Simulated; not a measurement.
The relaxed structure here is a generated cell of CdTe: the first start was made by placing the elements on the sites of a structure type, and the end was not matched to a known phase here, so it may be hypothetical. Known forms of CdTe include space group No. 216.

A relaxed structure of CdTe. Space group P4₂/mmc (No. 131). All values below come from PBE (plane waves to 420 eV, PAW, scalar-relativistic).

```xyz
4
Lattice="4.4015 0.0000 0.0000 0.0000 4.4015 0.0000 0.0000 0.0000 7.5029" Properties=species:S:1:pos:R:3 pbc="T T T"
Te     0.0000     2.2008     0.0000
Te     2.2008     0.0000     3.7514
Cd     0.0000     0.0000     1.8757
Cd     0.0000     0.0000     5.6271
```

```yaml
volume_per_atom: 36.34 Å³
density: 5.48 g/cm³
band_gap: zero (metallic)
Density of states at the Fermi level: about 0.40 states/eV/atom (0.05 eV Fermi–Dirac broadening, 11×11×6 k-mesh)
shortest_distances: Cd–Te 2.89 Å
k-mesh: 11×11×6
```

Band energies at high-symmetry points (eV from the Fermi level; labels of this space group; no spin-orbit coupling), from −5 eV up to 5.0 eV:

| point | energies |
|---|---|
| Γ | -4.82 -1.57 -1.57 -0.93 -0.54 0.01 0.01 2.18 4.32 4.32 4.58 |
| X | -4.66 -3.60 -2.39 -2.10 -1.11 0.07 1.54 2.13 4.39 |
| M | -3.31 -2.09 -2.09 -1.73 -1.16 -1.13 2.15 2.15 4.72 |
| Z | -3.45 -3.45 -1.25 -1.25 -0.50 -0.50 1.77 1.77 4.52 4.52 |
| R | -3.15 -1.86 -1.05 -0.94 -0.80 0.07 2.86 3.65 4.13 |
| A | -4.54 -4.54 -2.25 -2.25 -1.46 -1.46 1.56 1.56 3.80 3.80 4.04 4.04 |

No spin polarisation in the result.

The run could not lose the symmetry of its start: the end is stationary, and may be a saddle point rather than a minimum.

All atoms sit on sites fixed by symmetry, so only the cell could relax.
